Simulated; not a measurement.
Input and command of a plane-wave DFT calculation:

```yaml
crystal:
  lattice:
    - [5.0385993612, 0.0, 0.0]
    - [0.0, 5.0385993612, 0.0]
    - [0.0, 0.0, 5.0385993612]
  atoms:
    - { symbol: Tl, position: [0.5, 0.0, 0.0] }
    - { symbol: Tl, position: [0.0, 0.5, 0.0] }
    - { symbol: Tl, position: [0.0, 0.0, 0.5] }
    - { symbol: S, position: [0.0, 0.0, 0.0] }
basis:
  ecutwfc: 420
kpoints:
  mp_grid: { grid: [4, 4, 4] }
hamiltonian:
  xc: pbe
scf:
  occupations: { method: gaussian, width: 0.1 }
  lower_state_search: "off"
output:
  forces: true
  stress: true
  eigenvalues: true
```

```bash
dft run input.yaml --threads 1 --pin off --max-ram 2560MiB --backend cpu --events-out ev --progress --plain --runs-dir out
```

Processor: Arm Neoverse V2, 1 thread, on a host shared with other jobs.

Question: Estimate time, memory and problem size.

Answer: About 2.2 s on 1 thread of Arm Neoverse V2 (shared host), peak memory 0.34 GiB. It solves 27 bands at 10 k points (the mesh reduced by the symmetry that the task leaves, which can be less than the crystal's) with about 2517 plane waves, in 8 SCF iterations.
